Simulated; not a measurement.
**ThB in the CrB-type structure**

Method: PBEsol, scalar-relativistic; no spin polarisation; PAW, 420 eV, 10×10×10 k-mesh, Gaussian smearing of 0.05 eV. The datasets are the program's generated set soft_2.

```cif
data_structure
_symmetry_space_group_name_H-M 'P 1'
_symmetry_Int_Tables_number 1
_cell_length_a 6.8784
_cell_length_b 6.8784
_cell_length_c 3.2313
_cell_angle_alpha 90.000
_cell_angle_beta 90.000
_cell_angle_gamma 149.140
_cell_volume 78.42
loop_
_atom_site_label
_atom_site_type_symbol
_atom_site_fract_x
_atom_site_fract_y
_atom_site_fract_z
_atom_site_occupancy
Th1 Th 0.87623 0.12377 0.25000 1
Th2 Th 0.12377 0.87623 0.75000 1
B1 B 0.52633 0.47367 0.25000 1
B2 B 0.47367 0.52633 0.75000 1
```

The structure was built from a prototype; whether the compound forms in it isn't claimed.

Cell and atoms are those of this level's equilibrium.

Path: Γ–Y–C0 | Σ0–Γ–Z–A0 | E0–T–Y | Γ–S–R–Z–T, with Γ = (0.000, 0.000, 0.000), Y = (-0.500, 0.500, 0.000), C0 = (-0.269, 0.731, 0.000), Σ0 = (0.269, 0.269, 0.000), Z = (0.000, 0.000, 0.500), A0 = (0.269, 0.269, 0.500), E0 = (-0.269, 0.731, 0.500), T = (-0.500, 0.500, 0.500), S = (0.000, 0.500, 0.000), R = (0.000, 0.500, 0.500) in reciprocal vectors of the calculation's cell.

**Question.** Is it a metal or an insulator, and if it has a gap, where are the band edges on this path?

**Answer.** A metal: bands cross the Fermi level.

Bands as a text map, energy in eV from the Fermi level (dashes), each leg drawn with the same width:
```
  2.86 |*********************    ****** ****** ****************       **
  2.57 |********************* ***  *****   * ***************** *******  
  2.29 |******** ***** ********  ********* ******** ******** **         
  2.00 |*********    *   ********        ***********  *****   **********
  1.71 |  ******* ***** *    *****           * **  *     **    *****    
  1.43 |***********   *********  *    *     *  *********** ***          
  1.14 | ** *** * **** *    **  * ******      ***   **    **  ***       
  0.86 |**       ************  *   *** **  * **  *****   *       ****   
  0.57 |               *    *            ****      ** **    *        ***
  0.29 |           ******   ***         *    *      **  *    *          
  0.00 |----------*----*-----*----*----------*-----*--**-***--*---------
 -0.29 |**   *   * ****  *********          * ***** *****      ****     
 -0.57 |  *** ** ***** **   *            *  ***    * ** *          **   
 -0.86 |**      **       ***  *           ***    ** *    *           ***
 -1.14 |  **   **       *    *             ***     *                    
 -1.43 |    ****      **   **  *          **  ***   **   **      *******
 -1.71 |******** *      ***   * **         *   *****    *      **       
 -2.00 |   ****   ****   *    *   *     *** *  ** *   **      *     ****
 -2.29 |***        ***    ** * **      *   * *   *    **** * *  ****    
 -2.57 |*******   *       ***    * ****       * **        ***  *        
 -2.86 |*********     *****   *   *     *      ******     *   *         
 -3.14 |       * ******    *       *** *    *        *** * * *          
 -3.43 |        **                    *                 *   *           
 -3.71 |          ***  *     *                *    **   *               
 -4.00 |        *    *  *   *                *        **                
 -4.29 |              **    *                       **                  
 -4.57 |                *                          *     *              
 -4.86 |       *         * *                  *                         
        Γ    Y     CΣ     Γ    Z    AE    T     YΓ     S    R    Z     T
```

Scalar-relativistic only: spin–orbit splittings of the heavy atoms' levels are missing.

A run of the PBEsol single point behind this (4 atoms in its input) took 12 s (wall time) on 4 threads (processor not recorded). The program was a development build.
